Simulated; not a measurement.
A relaxation computed with an electronic-structure code, from input to last step.

```yaml
crystal:
  lattice:
    - [4.7905532173, 0.0, 0.0]
    - [0.0, 4.7905532173, 0.0]
    - [0.0, 0.0, 4.7905532173]
  atoms:
    - { symbol: Ca, position: [0.0, 0.5, 0.5] }
    - { symbol: Ca, position: [0.5, 0.0, 0.5] }
    - { symbol: Ca, position: [0.5, 0.5, 0.0] }
    - { symbol: Cd, position: [0.0, 0.0, 0.0] }
    - { symbol: O, position: [0.5, 0.5, 0.5] }
basis:
  ecutwfc: 420
kpoints:
  mp_grid: { grid: [8, 8, 8] }
hamiltonian:
  xc: pbesol
scf:
  occupations: { method: gaussian, width: 0.1 }
output:
  forces: true
  stress: true
  eigenvalues: true
relax:
  adjacent_minimum: "off"
  f_tol: 0.01
  max_steps: 60
  cell: { stress_tol: 0.1 }
```

```bash
dft run input.yaml --threads 1 --pin off --max-ram 2560MiB --backend cpu --events-out ev --progress --plain --runs-dir out
```

The calculation used an electronic-structure code, DFT PBEsol, scalar-relativistic, plane waves, PAW.

Of 4 frames 4 are shown, positions in Å and forces in eV/Å; the SCF threshold varies from step to step. Steps run on the plane waves of an earlier cell, with a Pulay correction in the pressure. The basis is chosen afresh for the last frame, the zero of the energies, and at times for earlier ones too; energy and pressure step there, also at an unchanged geometry.

```xyz
5
Lattice="4.7906 0.0000 0.0000 0.0000 4.7906 0.0000 0.0000 0.0000 4.7906" Properties=species:S:1:pos:R:3:forces:R:3 pbc="T T T" step=1 free_energy_over_end_meV_per_atom=1.81 pressure_GPa=1.19
Ca    0.0000    2.3953    2.3953    0.0000    0.0000    0.0000
Ca    2.3953    0.0000    2.3953    0.0000    0.0000    0.0000
Ca    2.3953    2.3953    0.0000    0.0000    0.0000    0.0000
Cd    0.0000    0.0000    0.0000    0.0000    0.0000    0.0000
O     2.3953    2.3953    2.3953    0.0000    0.0000    0.0000
5
Lattice="4.8335 0.0000 0.0000 0.0000 4.8335 0.0000 0.0000 0.0000 4.8335" Properties=species:S:1:pos:R:3:forces:R:3 pbc="T T T" step=2 free_energy_over_end_meV_per_atom=0.59 pressure_GPa=-0.25
Ca    0.0000    2.4167    2.4167    0.0000    0.0000    0.0000
Ca    2.4167    0.0000    2.4167    0.0000    0.0000    0.0000
Ca    2.4167    2.4167    0.0000    0.0000    0.0000    0.0000
Cd    0.0000    0.0000    0.0000    0.0000    0.0000    0.0000
O     2.4167    2.4167    2.4167    0.0000    0.0000    0.0000
5
Lattice="4.8258 0.0000 0.0000 0.0000 4.8258 0.0000 0.0000 0.0000 4.8258" Properties=species:S:1:pos:R:3:forces:R:3 pbc="T T T" step=3 free_energy_over_end_meV_per_atom=0.42 pressure_GPa=-0.01
Ca    0.0000    2.4129    2.4129    0.0000    0.0000    0.0000
Ca    2.4129    0.0000    2.4129    0.0000    0.0000    0.0000
Ca    2.4129    2.4129    0.0000    0.0000    0.0000    0.0000
Cd    0.0000    0.0000    0.0000    0.0000    0.0000    0.0000
O     2.4129    2.4129    2.4129    0.0000    0.0000    0.0000
5
Lattice="4.8258 0.0000 0.0000 0.0000 4.8258 0.0000 0.0000 0.0000 4.8258" Properties=species:S:1:pos:R:3:forces:R:3 pbc="T T T" step=4 free_energy_over_end_meV_per_atom=0.00 pressure_GPa=0.02
Ca    0.0000    2.4129    2.4129    0.0000    0.0000    0.0000
Ca    2.4129    0.0000    2.4129    0.0000    0.0000    0.0000
Ca    2.4129    2.4129    0.0000    0.0000    0.0000    0.0000
Cd    0.0000    0.0000    0.0000    0.0000    0.0000    0.0000
O     2.4129    2.4129    2.4129    0.0000    0.0000    0.0000
```

Time: 15 s on 1 thread of Intel(R) Xeon(R) 6975P-C (Granite Rapids) (shared host), peak memory 0.46 GiB.

Spin polarisation was left out, and a magnetic state may lie lower.